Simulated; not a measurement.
EuP$_{2}$Os$_{2}$:
```xyz
5
Lattice="-2.0274 2.0274 5.3783 2.0274 -2.0274 5.3783 2.0274 2.0274 -5.3783" Properties=species:S:1:pos:R:3 pbc="T T T"
Eu     0.0000     0.0000     0.0000
P      0.0000     0.0000     6.9271
P      0.0000     0.0000     3.8296
Os     2.0274     0.0000     2.6892
Os     0.0000     2.0274     2.6892
```
The run started spin-polarised and ended ferromagnetic.

Relaxed with r²SCAN.

Task: Which orbitals make up the states near the Fermi level in r²SCAN in a plane-wave PAW code?

Result: Within 0.5 eV of the Fermi level: Eu 4f 73 %, Os 5d 13 %, P 3p 5 %. The lower edge of this window cuts through the occupied 4f peak, so the shares shift markedly with the exact window; the 4f weight lies mostly below the Fermi level, not at it. Projections are on Löwdin-orthogonalised atomic valence shells; empty p or d shells of many metals are not among them.

Task: Tabulate the density of states.

Result: States/eV per cell of 5 atoms, in 0.25 eV bins, energy from the Fermi level.

```csv
E (eV),total,Os 5d,P 3p,Eu 4f
-7.85,1.56,0.48,0.65,0.00
-7.60,1.57,0.51,0.66,0.00
-7.35,2.30,0.76,1.00,0.00
-7.10,2.81,0.92,1.26,0.01
-6.85,2.02,0.61,0.94,0.00
-6.60,2.15,0.73,0.98,0.00
-6.35,2.64,0.99,1.23,0.01
-6.10,2.84,1.34,1.22,0.01
-5.85,3.50,1.49,1.62,0.01
-5.60,4.02,1.66,1.92,0.01
-5.35,5.26,2.56,2.15,0.02
-5.10,6.14,2.94,2.71,0.02
-4.85,3.52,1.58,1.59,0.01
-4.60,4.25,1.77,1.97,0.02
-4.35,3.17,1.50,1.27,0.01
-4.10,3.09,1.66,0.88,0.01
-3.85,2.01,1.25,0.50,0.01
-3.60,2.28,1.54,0.44,0.01
-3.35,2.42,1.90,0.20,0.01
-3.10,2.00,1.62,0.12,0.01
-2.85,2.00,1.59,0.12,0.01
-2.60,3.02,2.38,0.16,0.03
-2.35,3.93,3.14,0.17,0.05
-2.10,4.90,3.91,0.23,0.09
-1.85,4.42,3.45,0.29,0.10
-1.60,3.31,2.43,0.29,0.10
-1.35,3.24,2.44,0.24,0.11
-1.10,4.48,3.13,0.37,0.34
-0.85,3.45,1.90,0.37,0.67
-0.60,15.15,1.41,0.33,12.83
-0.35,13.59,1.18,0.28,11.68
-0.10,2.86,0.87,0.38,1.18
0.15,2.25,0.79,0.41,0.34
0.40,2.08,0.70,0.41,0.16
0.65,1.97,0.59,0.38,0.09
0.90,1.73,0.50,0.35,0.05
1.15,1.98,0.56,0.41,0.04
1.40,2.33,0.69,0.47,0.03
1.65,2.02,0.70,0.42,0.03
1.90,2.78,1.16,0.58,0.03
2.15,6.72,3.99,1.24,0.06
2.40,2.80,1.33,0.59,0.02
2.65,2.14,0.66,0.50,0.02
2.90,1.72,0.41,0.43,0.03
3.15,1.49,0.28,0.34,0.04
3.40,1.69,0.30,0.36,0.04
3.65,2.47,0.40,0.42,0.06
3.90,3.35,0.45,0.51,0.09
4.15,3.55,0.44,0.54,0.16
4.40,3.59,0.45,0.55,0.17
4.65,4.83,0.67,0.75,0.27
```

Space group I4/mmm. The first step of the workflow began from a Materials Project structure, measured or hypothetical; the Crystallography Open Database copy checked does not list it. Its standing as an ambient phase is unchecked. The r²SCAN relaxation kept the symmetry of its start; whether a distortion lowers the energy is not shown. Spin order of the final state: ferromagnetic, the only order run, not a proven ground state. The 4f shell is in the valence, and the state reached may lie above the lowest one. Other orbital occupations within this spin state were not tried. No Hubbard U is applied. Scalar-relativistic: spin–orbit coupling is off unless named, which matters more the heavier the elements.

Potentials: the later of the program's two PAW sets.
